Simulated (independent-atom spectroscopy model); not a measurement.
**Angle-resolved photoemission from 0.58 nm Pt on GaAs**

Calculated: angle-resolved photoelectron peak ratio of a uniform film on a substrate, with effective attenuation lengths from TPP-2M inelastic mean free paths (nominal band gaps) corrected for elastic scattering by the single-scattering albedo, Dirac-Hartree-Slater cross sections, magic-angle geometry in the dipole approximation. Angles are from the surface normal. Film Pt (19.02 g/cm³) on GaAs (5.32 g/cm³), photon energy 1486.7 eV, peaks Pt 4d5/2 (film) and Ga 2p3/2 (substrate).

Attenuation lengths: 1.08 nm for the film peak in the film, 0.525 nm for the substrate peak in the film and 0.826 nm in the substrate.

The ratio is R = R∞·[1 − exp(−d/(L_f cos θ))]/exp(−d/(L_s cos θ)), with L_f and L_s the first two lengths and R∞ = 1.847 the ratio of the bulk signals, which holds the third.

```csv
emission angle (°),film/substrate ratio
0,2.31
10,2.38
20,2.60
30,3.05
40,3.93
45,4.68
50,5.82
55,7.69
```
